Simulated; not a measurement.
Problem. Each is relaxed and computed with r²SCAN in a plane-wave PAW code. Which is the only metal?
A) Cs2NaFeF6, Fm-3m (Cs on 8c, Na on 4b, Fe on 4a, F on 24e)
B) SiO2, P3_221 (Si on 3a, O on 6c)
C) Fe3Si, Fm-3m (Fe on 8c, Fe on 4b, Si on 4a)
D) K2NaFeF6, Fm-3m (K on 8c, Na on 4b, Fe on 4a, F on 24e)

Solution. C, Fe3Si, Fm-3m (Fe on 8c, Fe on 4b, Si on 4a). Fe3Si: metal; Cs2NaFeF6: gap 2.86 eV (direct); K2NaFeF6: gap 2.79 eV; SiO2: gap 6.60 eV (indirect). Spin orders computed, not proven ground states: Fe3Si, Fm-3m (Fe on 8c, Fe on 4b, Si on 4a) ferromagnetic; Cs2NaFeF6, Fm-3m (Cs on 8c, Na on 4b, Fe on 4a, F on 24e) ferromagnetic; K2NaFeF6, Fm-3m (K on 8c, Na on 4b, Fe on 4a, F on 24e) ferromagnetic. Standing as an ambient phase not checked: Fe3Si, Fm-3m (Fe on 8c, Fe on 4b, Si on 4a); Cs2NaFeF6, Fm-3m (Cs on 8c, Na on 4b, Fe on 4a, F on 24e); K2NaFeF6, Fm-3m (K on 8c, Na on 4b, Fe on 4a, F on 24e). All cells were relaxed under the symmetry of their starts (and spin orders); stability against distortions was not tested throughout. No Hubbard U is applied. Scalar-relativistic: spin–orbit coupling is off unless named, which matters more the heavier the elements.

Potentials: the later of the program's two PAW sets.
